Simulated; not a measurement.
# TiPt (CsCl type): frozen-phonon scan

Starting cell, TiPt (CsCl type):

```yaml
crystal:
  lattice:
    - [6.22981, 0.00000, 0.00000]
    - [0.00000, 3.11491, 0.00000]
    - [0.00000, 0.00000, 3.11491]
  atoms:
    - { symbol: Ti, position: [0.25000, 0.50000, 0.50000] }
    - { symbol: Ti, position: [0.75000, 0.50000, 0.50000] }
    - { symbol: Pt, position: [0.00000, 0.00000, 0.00000] }
    - { symbol: Pt, position: [0.50000, 0.00000, 0.00000] }
```

A phonon eigenvector at X = (0.5, 0.0, 0.0) is frozen into this cell: atom i moves by Q times the vector below, so Q is the largest atomic displacement, in Å. The cell is held. (q is in reciprocal vectors of the primitive cell; the cell shown is doubled to hold the pattern.)

| atom | x | y | z |
|---|---|---|---|
| Pt3 | 1.000 | 0.000 | 0.000 |
| Pt4 | -1.000 | 0.000 | 0.000 |

Atoms not listed stay in place.

Method: LDA (plane waves to 420 eV, PAW, scalar-relativistic). k mesh 8×15×15 (Γ-centred), Fermi-Dirac smearing 0.05 eV. E stands for the smeared free energy. Stress and pressure are positive under compression. With partly filled bands, energies and forces of such displacements shift with the k mesh and the smearing. Spin-orbit coupling is left out, though Pt is heavy. TiPt is run without spin polarisation. TiPt was relaxed with its symmetry unable to fall. The zero of ΔE is the undisplaced structure.

| Q (Å) | ΔE (meV/cell) | −dE/dQ from forces (eV/Å) | P (GPa) |
|---|---|---|---|
| -0.100 | 25.6 | 0.641 | 0.8 |
| -0.083 | 16.4 | 0.469 | 0.6 |
| -0.067 | 9.7 | 0.332 | 0.4 |
| -0.050 | 5.1 | 0.223 | 0.2 |
| -0.033 | 2.2 | 0.135 | 0.1 |
| -0.017 | 0.5 | 0.064 | 0.0 |
| 0.000 | 0.0 | 0.000 | 0.0 |
| 0.017 | 0.5 | -0.064 | 0.0 |
| 0.033 | 2.2 | -0.135 | 0.1 |
| 0.050 | 5.1 | -0.223 | 0.2 |
| 0.067 | 9.7 | -0.332 | 0.4 |
| 0.083 | 16.4 | -0.469 | 0.6 |
| 0.100 | 25.6 | -0.641 | 0.8 |

Summary:

| Quantity | Result |
|---|---|
| Energy at Q = 0.100 Å | 25.6 meV/cell |
| Space group of the distorted cell | P4/mmm (No. 123), lowered from Pm-3m |
| Symmetry of the curve | even: the same for both signs |
| Shape of the curve | a single well with its minimum at or next to zero displacement |
| Harmonic wavenumber from the curvature (finite differences) | 51 cm⁻¹ |
| Wavenumber by perturbation theory (DFPT, on another k mesh) | 48 cm⁻¹ |

(For displaced atoms, the force is minus the slope of the energy, and its curvature is a force constant, which sets phonon frequencies.)
